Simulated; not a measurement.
Notes on CuN$_{3}$

```
Cu N
1.0
     4.30894    0.00000    0.00000
     1.06031    4.15974    0.00000
     0.73184    1.33108    4.06926
Cu N
2 6
Cartesian
  1.9678 2.0635 1.5016
  4.1332 3.4273 2.5677
  0.9539 2.1577 4.0530
  5.1472 3.3331 0.0163
  1.8844 4.1620 2.3724
  4.2167 1.3288 1.6969
  2.6374 2.0669 3.6990
  3.4637 3.4240 0.3703
```

Level: PBE, no spin polarisation; 420 eV; 4×5×5 (shifted by 0, 0.5, 0.5 steps) mesh; fermi-dirac occupations (width 0.1 eV); the program, fixed geometry.

(1) Is it stable against the elements?

(2) What does the stress say?

(3) What do density and ELF say about some of the short contacts?

(4) Is there a gap?

(5) Which element gives electrons and which takes them?

Origin: a known structure type with other elements, at an estimated volume, so it need not be a known compound. Caveats: many states at the Fermi level without spin polarisation, so a magnetic state may lie lower; the k mesh is coarse if the cell is a metal; atoms or cell far from equilibrium.

Answers

(1) 1.90 eV an atom against the elements' usual phases (free molecules for gases, crystals otherwise, with no correction for O₂ or N₂), so at this geometry it isn't bound against them. Relaxing would lower it.

(2) The pressure is -22.3 GPa (compression positive), so with the atoms held at these fractions the cell would first shrink; the forces are large, so a full relaxation may end otherwise. The principal stresses -36.4, -20.0, -10.4 GPa differ, so its shape would change too.

(3) N–N at 1.71 Å: least valence density 1.13 e/Å³ and ELF 0.76 there. Cu–N at 2.20 Å: least valence density 0.41 e/Å³ and ELF 0.21 there. These are pseudo-fields; inside the PAW spheres they differ from the all-electron ones.

(4) It is a metal on this mesh, though the bands barely overlap, with about 3.3 states/eV a cell as the mean within 0.25 eV of the Fermi level, mostly N p (59 %) and Cu d (34 %).

(5) Bader charges in e: Cu +0.92, N -0.39 to -0.14. In the mean Cu gives up most and N takes most.

The run behind this (8 atoms in its input) took 63 s of wall time on one thread (processor not recorded). The program was a development build.
